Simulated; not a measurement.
The relaxed structure here is a generated cell of GaSb: the first start was made by placing the elements on the sites of a structure type, and the end was not matched to a known phase here, so it may be hypothetical. Known forms of GaSb include space group No. 216.

One stationary structure of GaSb. Space group P4₂/mmc (No. 131). The numbers are results of r2SCAN (plane waves to 500 eV, PAW, scalar-relativistic), not measurements.

```cif
data_Ga2Sb2
_chemical_formula_sum 'Ga2 Sb2'
_space_group_name_H-M_alt 'P 1'
_space_group_IT_number 1
_cell_length_a 4.00039
_cell_length_b 4.00039
_cell_length_c 7.44807
_cell_angle_alpha 90.000
_cell_angle_beta 90.000
_cell_angle_gamma 90.000
loop_
_space_group_symop_operation_xyz
  'x, y, z'
loop_
_atom_site_label
_atom_site_type_symbol
_atom_site_fract_x
_atom_site_fract_y
_atom_site_fract_z
_atom_site_occupancy
Ga1 Ga 0.00000 0.50000 0.00000 1
Ga2 Ga 0.50000 0.00000 0.50000 1
Sb1 Sb 0.00000 0.00000 0.25000 1
Sb2 Sb 0.00000 0.00000 0.75000 1
```

```json
{
  "volume_per_atom": "29.80 Å³",
  "band_gap": "zero (metallic)",
  "Density of states at the Fermi level": "about 0.51 states/eV/atom (0.05 eV Fermi–Dirac broadening, 12×12×7 k-mesh)",
  "shortest_distances": "Ga–Sb 2.73 Å",
  "k-mesh": "12×12×7"
}
```

Band energies at high-symmetry points (eV from the Fermi level; labels of this space group; no spin-orbit coupling), from −5 eV up to 3.2 eV:

| point | energies |
|---|---|
| Γ | -1.65 -1.65 -1.22 -1.20 0.73 0.73 1.77 2.69 2.69 |
| X | -3.81 -2.04 -0.94 0.19 0.98 1.27 |
| M | -4.61 -3.22 -3.22 -0.82 0.23 0.23 0.84 1.65 |
| Z | -1.23 -1.23 -0.40 -0.40 1.42 1.42 |
| R | -4.54 -4.09 -3.28 -0.76 0.32 0.74 0.79 2.46 |
| A | -3.55 -3.55 -2.06 -2.06 -0.21 -0.21 1.64 1.64 |

No spin polarisation in the result.

The run could not lose the symmetry of its start: the end is stationary, and may be a saddle point rather than a minimum.

All atoms sit on sites fixed by symmetry, so only the cell could relax.
